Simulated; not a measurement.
A comparison from first-principles data. A cold calorimeter or bolometer resolves small energies when its absorber holds little heat, and in an insulator that falls as (T/Θ)³.

Si serves as the reference. A cube of 1 mm edge at 1 K; all rows have a gap at this level.

Where the numbers come from: Debye temperature: PBEsol, elastic tensor, Hill average; volume per atom, density: PBEsol, relaxed cell.

Runs started from generated or typed cells of the structure named: Si. No claim is made that these are known or stable phases: Nb2O5 (C2/c, mS28). Spin–orbit coupling is left out unless named.

The figures follow from the printed values by these rules: C per volume = 1944 J/(K·mol)(T/Θ)³/(0.6022 V) = 3228 (T/Θ)³/V; thermodynamic noise = √(k_B T² C_total); relative noise = noise/noise_ref.

| crystal | Debye temperature (K) | V (Å³/atom) | density (g/cm³) | C (J/K per cm³) | noise (eV) | noise (relative) |
|---|---|---|---|---|---|---|
| Nb2O5 (C2/c, mS28) | 489 | 12.00 | 5.25 | 2.301e-6 | 1113 | 1.86 |
| Si (diamond type), reference | 624 | 20.05 | 2.33 | 6.626e-7 | 597.0 | 1.00 |
| β-Ga2O3 | 534 | 10.56 | 5.90 | 2.007e-6 | 571.5 | 0.96 |
| ZnGa2S4 (I-4) | 338 | 20.41 | 3.87 | 4.096e-6 | 1484 | 2.5 |

A slip was made in one value of «noise (eV)» and carried on. Locate it and redo the row.

The row of β-Ga2O3 shows 571.5. From its own inputs, noise: 1 × √(1.3806×10⁻²³ × 2.007e-6 × 0.00100)/1.602×10⁻¹⁹ = 1039 eV. Carried on: relative noise: 1039/597.0 = 1.74. The other rows agree with the rules.

With the correction: In order of relative noise, lowest first: Si (1.00 ± 0.060), β-Ga2O3 (1.74 ± 0.10) ≈ Nb2O5 (C2/c, mS28) (1.86 ± 0.11), ZnGa2S4 (2.5 ± 0.15). The ± follows from allowances picked for this note (Debye temperature 4 %, volume per atom 1 %), carried to first order and added in quadrature, each row's own inputs moving alone; ≈ joins neighbours closer than their two ± added in quadrature. On this figure 0 of 3 candidates do clearly better than the reference.

Θ comes from averaged elastic constants. Free carriers, two-level defects, nuclear spins and metal films add heat capacity that the Debye law lacks. Where several phases of a formula are at hand, those over 0.1 eV/atom above the lowest were not drawn (by r²SCAN where it compared them, else by the largest value; a layered or molecular lowest phase counts only with a dispersion term); other phases could lie lower still. The rows are a sample and no shortlist: familiar crystals first, some related and some not, whatever their agreement with measurement; tables with many equal figures were not kept. Limits of the draw: gap over 1 eV but for Si, Ge and GaAs, no magnets; for moduli and speeds, an anisotropy index under 2.5, no layered crystals; no unfamiliar magnets, and cubic perovskites only if shown or known to be stable. As a rule kept out of such tables: 4f compounds, open-shell compounds run without a Hubbard term, cells found unstable in the tests at hand, cells close to a higher symmetry, and runs set to a pressure or over 12 % in volume from the crystal's fullest run.
